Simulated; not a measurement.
Ta₃Ru: relaxed-ion elastic tensor

Computed with DFT PBE, scalar-relativistic, plane waves, PAW. Settings: 420 eV plane-wave cutoff, Γ-centred 10×10×14 mesh, Fermi-Dirac smearing of 0.15 eV. No spin polarisation.

Relaxed structure:
```
Ta Ru
1.0
     4.58526    0.00000    0.00000
     0.00000    4.58526    0.00000
     0.00000    0.00000    3.22693
Ta Ru
3 1
Direct
  0.00000 0.50000 0.00000
  0.50000 0.50000 0.50000
  0.50000 0.00000 0.00000
  0.00000 0.00000 0.50000
```

It was reached by relaxing an invented guess, and it needn't be the stable form of this composition. In a metal, frequencies and elastic constants depend on the k mesh and the smearing, soft modes and shear constants most. Spin–orbit coupling is left out, which matters for heavy elements.

Question: Give the relaxed-ion elastic constants (GPa, Voigt order xx yy zz yz xz xy, on the Cartesian axes of the cell above).

Answer:
```
326.9 186.1 155.9   0.0   0.0   0.0
186.1 326.9 155.9   0.0   0.0   0.0
155.9 155.9 363.2   0.0   0.0   0.0
  0.0   0.0   0.0  80.0   0.0   0.0
  0.0   0.0   0.0   0.0  80.0   0.0
  0.0   0.0   0.0   0.0   0.0 112.8
```

Question: Is the crystal stable against homogeneous strain?

Answer: Yes: the least eigenvalue of the tensor is 80.0 GPa.

Question: And the moduli of a polycrystal (Hill averages)?

Answer: B = 224 GPa, G = 88 GPa, E = 233 GPa, ν = 0.33.

Cost: the PBE elastic-constant run behind this (4 atoms in its input) took 4 min on one thread of Intel Xeon at 2.7 GHz, with a peak memory of 1.1 GiB. Launch command: `dft run input.yaml --threads 1 --pin off --max-ram 2560MiB --backend cpu --events-out ev --progress --plain --runs-dir out`. The host was shared with other jobs. The program was a development build.
